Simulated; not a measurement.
An input for a plane-wave PAW code:

```yaml
crystal:
  lattice:
    - [4.6288047581, 0.0, 0.0]
    - [0.0, 4.6288047581, 0.0]
    - [0.0, 0.0, 4.6288047581]
  atoms:
    - { symbol: Ra, position: [0.0, 0.0, 0.0] }
    - { symbol: Ni, position: [0.0, 0.5, 0.5], spin: 0.8 }
    - { symbol: Ni, position: [0.5, 0.5, 0.0], spin: 0.8 }
    - { symbol: Ni, position: [0.5, 0.0, 0.5], spin: 0.8 }
basis:
  ecutwfc: 600
  ecutrho_ratio: 5
kpoints:
  mp_grid: { grid: [8, 8, 8] }
hamiltonian:
  xc: pbe
scf:
  occupations: { method: gaussian, width: 0.05 }
output:
  forces: true
  stress: true
  eigenvalues: true
  populations: true
magnetization:
  spin_polarized: true
```

The cell came from substitution into a structure type; no database entry of this phase was matched, which doesn't show that none exists.

Task: Before reading the output: what should come out?

Result: Pressure -9.3 GPa, gap on the mesh zero (metallic), site spin moments Ni 0.41 μB (PBE, scalar-relativistic).

The output:

```
Pseudopotentials: kind: paw
Pseudopotential: Ra, paw, valence charge 20, recommended cutoff 540 eV (normal), Ra.paw
Pseudopotential: Ni, paw, valence charge 18, recommended cutoff 420 eV (normal), Ni.paw
Crystal: 4 atoms, lattice volume = 99.176 Å³
Basis set: ecut = 600 eV, 3287 PW (Γ), exchange–correlation on 90×90×90 points (8 copies of the dense FFT grid, shifted against one another)
Bands: 46, of which v1, the nominal top of the filled ones, is band 37 counted from 1 (36 counted from 0)
Symmetry: 48 space group operations
Space group: Pm-3m (ITA 221), of the structure as read, at distance tolerance 4.6e-5 Å
Magnetic group: BNS 221.92 (UNI 1594), of the structure as read, at distance tolerance 4.6e-5 Å
k-points: 35 of 512
Initial density: superposition of atomic densities (chi_scale 0.1, normalization cell, long waves kept (reshape's long-wave potential 0.00 eV rms))
Starting moments: Σ|m| = 2.4 μB on 3 of 4 sites
Initial wavefunctions: pseudopotential atomic-orbital guess
Functional: x = pbe(κ = 0.804, μ = 0.21951), c = pbe(β = 0.06672)
```

```
SCF iter   1: F=—  HF=-32872.737991 eV  |F-HF|=—  |Δ(HF+E_count)|=         —  Δρ=5.19e-2 (↑4.99e-2 ↓5.19e-2)  dr2=9.49e0  dr2_m=4.99e-2  M=1.768 μB ∫|m|=2.483 μB
Mixer restart at iter 1: flushing history
SCF iter   2: F=—  HF=-32870.084415 eV  |F-HF|=—  |Δ(HF+E_count)|=    2.65e0  Δρ=2.48e-2 (↑1.58e-2 ↓2.48e-2)  dr2=1.31e0  dr2_m=4.39e-2  M=1.715 μB ∫|m|=2.281 μB
SCF iter   3: F=—  HF=-32870.932241 eV  |F-HF|=—  |Δ(HF+E_count)|=   8.48e-1  Δρ=2.10e-2 (↑9.63e-3 ↓2.10e-2)  dr2=8.49e-1  dr2_m=6.16e-2  M=1.576 μB ∫|m|=2.168 μB
SCF iter   4: F=—  HF=-32871.572001 eV  |F-HF|=—  |Δ(HF+E_count)|=   6.40e-1  Δρ=2.51e-2 (↑8.10e-3 ↓2.51e-2)  dr2=7.25e-1  dr2_m=1.29e-1  M=1.296 μB ∫|m|=1.937 μB
SCF iter   5: F=—  HF=-32872.695076 eV  |F-HF|=—  |Δ(HF+E_count)|=    1.12e0  Δρ=1.47e-2 (↑8.15e-3 ↓1.47e-2)  dr2=4.15e-1  dr2_m=1.38e-2  M=1.154 μB ∫|m|=1.754 μB
SCF iter   6: F=—  HF=-32873.264808 eV  |F-HF|=—  |Δ(HF+E_count)|=   5.70e-1  Δρ=1.02e-2 (↑8.05e-3 ↓1.02e-2)  dr2=1.29e-2  dr2_m=7.32e-2  M=1.072 μB ∫|m|=1.550 μB
SCF iter   7: F=—  HF=-32873.264221 eV  |F-HF|=—  |Δ(HF+E_count)|=   5.88e-4  Δρ=5.63e-3 (↑4.13e-3 ↓5.63e-3)  dr2=3.06e-3  dr2_m=2.11e-2  M=1.072 μB ∫|m|=1.531 μB
SCF iter   8: F=—  HF=-32873.263208 eV  |F-HF|=—  |Δ(HF+E_count)|=   1.01e-3  Δρ=9.56e-4 (↑5.84e-4 ↓9.56e-4)  dr2=3.57e-4  dr2_m=4.91e-4  M=1.073 μB ∫|m|=1.535 μB
SCF iter   9: F=—  HF=-32873.263205 eV  |F-HF|=—  |Δ(HF+E_count)|=   2.81e-6  Δρ=3.85e-4 (↑2.22e-4 ↓3.85e-4)  dr2=3.06e-4  dr2_m=7.02e-6  M=1.073 μB ∫|m|=1.537 μB
...
SCF iter  12: F=—  HF=-32873.263230 eV  |F-HF|=—  |Δ(HF+E_count)|=   6.65e-7  Δρ=2.46e-5 (↑1.83e-5 ↓2.46e-5)  dr2=1.38e-6  dr2_m=1.55e-8  M=1.072 μB ∫|m|=1.539 μB
SCF iter  13: F=—  HF=-32873.263230 eV  |F-HF|=—  |Δ(HF+E_count)|=   8.76e-8  Δρ=9.50e-6 (↑5.14e-6 ↓9.50e-6)  dr2=1.46e-7  dr2_m=4.56e-9  M=1.072 μB ∫|m|=1.539 μB
SCF iter  14: F=—  HF=-32873.263230 eV  |F-HF|=—  |Δ(HF+E_count)|=   5.81e-9  Δρ=1.05e-6 (↑1.05e-6 ↓7.41e-7)  dr2=1.85e-9  dr2_m=4.33e-10  M=1.072 μB ∫|m|=1.539 μB
SCF iter  15: F=-32873.263230 eV  HF=-32873.263230 eV  |F-HF|=1.35e-9  |Δ(HF+E_count)|=  7.42e-10  Δρ=9.88e-7 (↑5.12e-7 ↓9.88e-7)  dr2=1.80e-9  dr2_m=5.83e-11  M=1.072 μB ∫|m|=1.539 μB
```

```
SCF 1 converged in 15 iterations: F = -32873.263230 eV  dr2 = 1.80e-9
SCF converged after 15 iterations
Magnetization: 1.0724 μB (37.5362 up, 36.4638 down)
Absolute magnetization: 1.5393 μB (∫|ρ↑−ρ↓|, with the PAW one-centre terms)
Per-site moments (μB) at R_I (Å): [(-0.03067, 1.35014), (0.41350, 1.35014), (0.41350, 1.35014), (0.41350, 1.35014)]
Free energy (F): -32873.263230 eV
E sigma→0 (E₀):  -32873.259342 eV
Entropy (-TS):   -0.007774 eV (-1.944 meV/atom)
Fermi energy:    9.919975 eV
--- Forces (eV/Å), atoms counted from 1 ---
  atom   1  Ra     0.00000000     0.00000000     0.00000000
  atom   2  Ni     0.00000000     0.00000000     0.00000000
  atom   3  Ni     0.00000000     0.00000000     0.00000000
  atom   4  Ni     0.00000000     0.00000000     0.00000000
--- Stress (GPa, compression-positive) ---
       -9.257645       0.000000       0.000000
        0.000000      -9.257645       0.000000
        0.000000       0.000000      -9.257645
  P = ⅓ Tr σ = -9.2576 GPa (-92.576 kbar)
--- Band table (eV; the first three rows and the last of 70) ---
  k-point 0 ↑: bands = ["-92.4038", "-92.4033", "-92.4033", "-52.9405", "-52.9405", "-52.9405", "-52.8088", "-52.8088", "-52.8068", "-52.8068", "-52.8068", "-52.7664", "-52.7664", "-52.7664", "-52.7659", "-52.7659", "-52.7659", "-18.8170", "-0.6441", "-0.6441", "-0.6441", "5.3248", "7.9575", "7.9575", "8.3745", "8.3745", "8.3745", "8.4949", "9.0869", "9.0869", "9.0869", "9.4112", "9.4112", "9.4410", "9.4410", "9.4410", "9.5232", "11.7422", "11.7422", "12.9362", "12.9362", "12.9362", "15.9626", "15.9626", "15.9626", "16.2987"]
  k-point 1 ↑: bands = ["-92.4038", "-92.4033", "-92.4033", "-52.9404", "-52.9404", "-52.9404", "-52.8088", "-52.8088", "-52.8068", "-52.8068", "-52.8068", "-52.7664", "-52.7664", "-52.7664", "-52.7659", "-52.7659", "-52.7658", "-18.8154", "-0.7272", "-0.6410", "-0.6410", "5.5122", "8.0235", "8.0439", "8.3930", "8.4071", "8.4071", "8.5200", "9.0689", "9.1097", "9.1097", "9.3851", "9.3851", "9.3934", "9.4095", "9.4411", "9.5003", "11.2242", "11.7711", "12.8433", "12.8433", "13.2227", "15.2981", "15.3745", "15.3745", "16.3057"]
  k-point 2 ↑: bands = ["-92.4037", "-92.4034", "-92.4033", "-52.9404", "-52.9404", "-52.9404", "-52.8089", "-52.8088", "-52.8070", "-52.8070", "-52.8068", "-52.7664", "-52.7662", "-52.7662", "-52.7658", "-52.7658", "-52.7657", "-18.8115", "-0.9145", "-0.6335", "-0.6335", "6.0112", "8.2045", "8.2095", "8.4425", "8.5015", "8.5015", "8.5933", "9.0206", "9.1709", "9.1709", "9.2386", "9.2386", "9.3459", "9.3830", "9.4412", "9.4503", "10.2906", "11.8662", "12.5435", "12.5435", "13.8237", "14.2568", "15.1832", "15.1832", "16.3235"]
  k-point 34 ↓: bands = ["-91.8841", "-91.8841", "-91.8841", "-52.8123", "-52.8123", "-52.8106", "-52.8106", "-52.8106", "-52.3522", "-52.3460", "-52.3460", "-52.3040", "-52.3040", "-52.3040", "-52.2997", "-52.2997", "-52.2997", "-18.8023", "-0.9766", "-0.9766", "-0.9766", "7.7707", "7.7707", "7.7707", "8.8450", "9.3214", "9.3214", "9.3214", "9.3844", "9.3844", "9.3844", "9.5108", "9.5108", "9.9920", "9.9920", "9.9920", "10.2093", "10.9391", "10.9391", "10.9391", "12.8937", "12.8937", "12.8937", "17.4457", "17.5380", "17.5380"]
--- Löwdin populations: 4 sites ---
  site symbol       q [e]    m [muB]
     0     Ra     18.7605     0.0082
     1     Ni     18.0594     0.4003
     2     Ni     18.0594     0.4003
     3     Ni     18.0594     0.4003
```

It took roughly 90 core-seconds on a shared host.

These numbers lack spin–orbit coupling. Site moments are of spin, integrated over atomic spheres. No antiparallel order was tried.
